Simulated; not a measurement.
## TiH: a bulk modulus from differences

It was reached by relaxing an invented guess, and it needn't be the stable form of this composition.

All numbers below come from DFT PBE, scalar-relativistic, plane waves, PAW. Cutoff 420 eV, Γ-centred 12×12×8 mesh (4-atom cell), Gaussian smearing of 0.10 eV, no spin polarisation.

```
CELL_PARAMETERS angstrom
2.94938 0.00000 0.00000
0.00000 2.94938 0.00000
0.00000 0.00000 4.59667
ATOMIC_POSITIONS crystal
Ti 0.50000 0.00000 0.50000
Ti 0.00000 0.50000 0.00000
H 0.00000 0.00000 0.25000
H 0.00000 0.00000 0.75000
```

The cell was set to several volumes, with shape and atoms relaxed at each where symmetry leaves them free. Pressure is positive in compression, and energies count from the lowest row. No row has a gap on its mesh.

| row | V (Å³/atom) | P (GPa) | ΔE (meV/atom) |
| --- | --- | --- | --- |
| 1 | 8.797 | 20.62 | 69.7 |
| 2 | 9.097 | ? | ? |
| 3 | 9.397 | 8.84 | 15.7 |
| 4 | 9.697 | 4.10 | 3.7 |
| 5 | 9.996 | 0.01 | 0.0 |
| 6 | 10.296 | -3.53 | 3.5 |
| 7 | 10.596 | -6.60 | 13.1 |
| 8 | 10.996 | -10.05 | 34.1 |

Question: Find B = −V·ΔP/ΔV from rows 4 and 6 and from rows 1 and 3, and from the two its slope B′ and its value B0 at zero pressure.

Answer: Rows 4 and 6 give −(9.697 + 10.296)/2 × (-3.53 − (4.10))/(10.296 − 9.697) = 127.3 GPa at a mean pressure of 0.28 GPa. Rows 1 and 3 give −(8.797 + 9.397)/2 × (8.84 − (20.62))/(9.397 − 8.797) = 178.6 GPa at a mean pressure of 14.73 GPa. So B′ = (178.6 − 127.3)/(14.73 − (0.28)) = 3.55 and B0 = 127.3 − 3.55 × (0.28) = 126.3 GPa. A third-order Birch–Murnaghan fit to all the energies gives B0 = 127.0 GPa and B′ = 3.8.

Question: Estimate the pressure and energy of row 2.

Answer: From row 5, V0 = 9.996 × (1 + (0.01)/126.3) = 9.997 Å³/atom. Murnaghan's form P = (B0/B′)·[(V0/V)^B′ − 1] gives (126.3/3.55) × [(9.997/9.097)^3.55 − 1] = 14.15 GPa; the computed pressure is 14.30 GPa, so the estimate is off by -0.15 GPa. The work of compression from row 3, with the mean of the two pressures, gives ΔE = 15.7 + (14.15 + 8.84)/2 × (9.397 − 9.097)/160.2 × 1000 = 37.2 meV/atom (1 eV/Å³ = 160.2 GPa); the computed value is 37.2 meV/atom.

All volumes keep the k mesh of the relaxed cell. A later test with randomly moved atoms came back to the same energy, though modes that don't fit the test's cell weren't probed.

Wall times with 4 atoms in the input, where recorded: PBE fixed-volume relaxation (7 runs), 40 to 59 s each; PBE cell relaxation (2 runs), 39 s to 2.4 min each. They ran on one thread of Intel Xeon at 2.5 GHz (Skylake/Cascade Lake). Launch command: `dft run input.yaml --threads 1 --pin off --max-ram 2560MiB --backend cpu --events-out ev --progress --plain --runs-dir out`. This isn't a like-for-like benchmark. The hosts were shared, so the times are rough. The program was a development build.
